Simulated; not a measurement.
Ag (bcc (W type), Im-3m) at seven volumes, PBEsol in a plane-wave PAW code, scaled uniformly. One row is withheld.

| V (Å³/atom) | P (GPa) |
|---|---|
| 15.273 | 14.12 |
| 15.776 | 8.44 |
| 16.280 | 3.80 |
| 16.783 | 0.00 |
| 17.287 | -3.08 |
| 17.790 | ? |
| 18.294 | -7.63 |

Question: Fit the shown pressures and predict the withheld one.

Answer: Third-order Birch–Murnaghan: P = (3/2)B₀(x^(7/2) − x^(5/2))[1 + (3/4)(B′ − 4)(x − 1)] with x = (V₀/V)^(2/3). Least squares on the six rows gives V₀ = 16.784 Å³/atom, B₀ = 113.9 GPa, B′ = 5.81. At V = 17.790, x = 0.9619 and P = -5.60 GPa. The run itself gave -5.58 GPa.

The first step of the workflow began from a Materials Project structure, measured or hypothetical; the Crystallography Open Database copy checked does not list it. It is not the phase usual at ambient conditions (space group No. 225). The cell was relaxed with PBEsol under the symmetry of its start. At this level the phase is mechanically unstable. No spin polarisation was allowed.

Potentials: the earlier of the program's two PAW sets. The files were generated under PBE; for other functionals the program regenerates the frozen cores, and for LDA and PBEsol the local potential too.
